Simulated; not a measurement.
BeS (wurtzite, P6_3mc) at seven volumes, PBE in a plane-wave PAW code, shape and atoms relaxed at each. One row is withheld.

```json
[
 {"V (Å³/atom)": "13.208", "P (GPa)": "10.44", "gap on the k-mesh (eV)": "3.33"},
 {"V (Å³/atom)": "13.644", "P (GPa)": "6.44", "gap on the k-mesh (eV)": "3.47"},
 {"V (Å³/atom)": "14.079", "P (GPa)": "2.99", "gap on the k-mesh (eV)": "3.60"},
 {"V (Å³/atom)": "14.514", "P (GPa)": "0.00", "gap on the k-mesh (eV)": "3.71"},
 {"V (Å³/atom)": "14.950", "P (GPa)": "-2.59", "gap on the k-mesh (eV)": "3.80"},
 {"V (Å³/atom)": "15.385", "P (GPa)": "-4.83", "gap on the k-mesh (eV)": "3.90"},
 {"V (Å³/atom)": "15.821", "P (GPa)": "?", "gap on the k-mesh (eV)": "?"}
]
```

Task: Fit the shown pressures and predict the withheld one.

Result: P = (3/2)B₀(x^(7/2) − x^(5/2))[1 + (3/4)(B′ − 4)(x − 1)] with x = (V₀/V)^(2/3). Least squares on the six rows gives V₀ = 14.514 Å³/atom, B₀ = 92.6 GPa, B′ = 3.79. At V = 15.821, x = 0.9441 and P = -6.78 GPa. The run itself gave -6.78 GPa.

Task: Do the same for the gap.

Result: A parabola in y = ln(V/V₀) gives E_g = 3.71 + (3.5)y + (-5)y² eV; at y = 0.0862 that is 3.97 eV. The run gave 3.99 eV.

The cell is a constructed one: a structure type filled with these elements; neither database checked (COD, Materials Project) lists it. COD files the formula under space group No. 216, so this cell is another polymorph or a model. Its standing as an ambient phase is unchecked. Symmetry was held in the PBE relaxation; phonons on a q-mesh show no instability.

Potentials: the later of the program's two PAW sets.
